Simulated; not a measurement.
In DFT-PBE with PAW potentials, SiO₂ in the tetragonal phase (P4_12_12; Si on 4a, O on 8b) relaxes to a = 5.082 Å, c = 7.096 Å. Si has 4 nearest neighbours from 1.63 Å (tetrahedral); O has 2 nearest neighbours from 1.63 Å (bent). Its formation energy from the elements is -2.77 eV/atom, with no fitted shifts.

It is gapped at this level: 5.52 eV (direct). The valence maximum lies at Γ and the conduction minimum at Γ. The electron mass is 0.54 mₑ (isotropic). The hole mass is 1.6, 1.9, 1.9 mₑ (principal values).

An equation-of-state fit gives a bulk modulus of 15.7 GPa.

Symmetry was held in the PBE relaxation. The references are the lowest solids computed at this level, not always the standard phases (solids in place of the gases).

Potentials: the earlier of the program's two PAW sets.
